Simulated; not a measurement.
MgTi$_{3}$C$_{2}$O$_{2}$ in space group P6_3/mmc (No. 194; Pearson symbol hP16), PBE+D3(BJ) in a plane-wave PAW code, all energies at zero smearing, with the estimated change up to a 700 eV cutoff added, with one set of potentials and settings (totals compare only within such a set). Cell of 16 atoms (4 O, 6 Ti, 4 C, 2 Mg): -22142.863 eV.

| element | reference phase | E (eV/atom) |
|---|---|---|
| O | C2/m, 4 atoms in the cell, spin-polarised | -565.0488 |
| Ti | P6/mmm, 3 atoms in the cell | -2500.3009 |
| C | P6_3/mmc, 4 atoms in the cell | -251.0887 |
| Mg | P6_3/mmc, 2 atoms in the cell | -1924.0945 |

Formation energy per atom, worked out: (-22142.863 − 4×(-565.0488) − 6×(-2500.3009) − 4×(-251.0887) − 2×(-1924.0945))/16 = -1.770 eV/atom (-171 kJ per mol of atoms), at 0 K, without zero-point energy or fitted corrections.

A made-up cell: these elements were put on the sites of a structure type; neither database checked (COD, Materials Project) lists it. Whether it is the stable phase at ambient conditions was not checked. The cell was relaxed with PBE+D3(BJ) under the symmetry of its start; its stability against distortions is not shown here. The run is not spin-polarised. The references are the lowest solids computed at this level, not always the standard phases (solids in place of the gases).

Potentials: the later of the program's two PAW sets.
